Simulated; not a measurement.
Q: Volume from PBEsol minus that from r²SCAN (% of the latter), each on its own relaxed cell (plane waves, PAW; no spin–orbit coupling, no Hubbard U), over 13 phases of the class «sulfides, selenides and tellurides»: what sign and size do you expect?

A: Mean -2.9 %, median -3.1 %, mean absolute 2.9 %; eight in ten lie between -4.1 and -1.8 %, and 0 % are above zero.

Some cases that may be named, with their rank among the 13 from the lowest: TePd, Cmcm (Te on 4c, Pd on 4c) -4.4 % (rank 1); BeTe, rock salt -3.8 % (rank 3); TePt, CsCl type -3.1 % (rank 7); ZnS, NiAs type -2.5 % (rank 8); BeS, wurtzite -1.9 % (rank 11); MgS, rock salt -1.3 % (rank 13).

The phases are those computed here (of each formula those with measured values and the lowest at some level), not a balanced benchmark, and neither functional is the truth. Pairs that end in unlike spin orders or unlike minima (c/a over 6 % apart, 30 % for weakly bound crystals), magnets with 4f shells, solids of gases and phases set aside for tests are left out.

Typed or built starts, not in the databases checked: TePd, Cmcm (Te on 4c, Pd on 4c); BeTe, rock salt; TePt, CsCl type; ZnS, NiAs type; BeS, wurtzite. None of these five is the usual ambient phase of its compound. Unstable at this level: BeTe, rock salt with PBEsol. All cells were relaxed under the symmetry of their starts (and spin orders); stability against distortions was not tested throughout. Named crystals with no word on spin ran without spin polarisation. Scalar-relativistic: spin–orbit coupling is off unless named, which matters more the heavier the elements.

Potentials: the earlier of the program's two PAW sets. The files were generated under PBE; for other functionals the program regenerates the frozen cores, and for LDA and PBEsol the local potential too.

The program is a plane-wave DFT code.
